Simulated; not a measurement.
Given:

MgS:
```cif
data_Mg4S4
_chemical_formula_sum 'Mg4 S4'
_space_group_name_H-M_alt 'F-43m'
_space_group_IT_number 216
_space_group_name_Hall 'F -4 2 3'
_cell_length_a 5.66200
_cell_length_b 5.66200
_cell_length_c 5.66200
_cell_angle_alpha 90.000
_cell_angle_beta 90.000
_cell_angle_gamma 90.000
loop_
_atom_site_label
_atom_site_type_symbol
_atom_site_symmetry_multiplicity
_atom_site_Wyckoff_symbol
_atom_site_fract_x
_atom_site_fract_y
_atom_site_fract_z
_atom_site_occupancy
Mg1 Mg 4 a 0.00000 0.00000 0.00000 1
S1 S 4 d 0.75000 0.75000 0.75000 1
```
(The calculation used a cell of 2 atoms; values per cell refer to that cell.)

This is the r²SCAN-relaxed structure.

Task: All from plane-wave PAW r²SCAN, unless another level is named. Give the Bader charges.

Result: Mg +1.68, S -1.68 e.

The first step of the workflow began from a Materials Project structure, measured or hypothetical; the Crystallography Open Database copy checked does not list it. COD files the formula under space group No. 225, so this cell is another polymorph or a model. Its standing as an ambient phase is unchecked. The cell was relaxed with r²SCAN under the symmetry of its start; its stability against distortions is not shown here.

Potentials: the later of the program's two PAW sets.
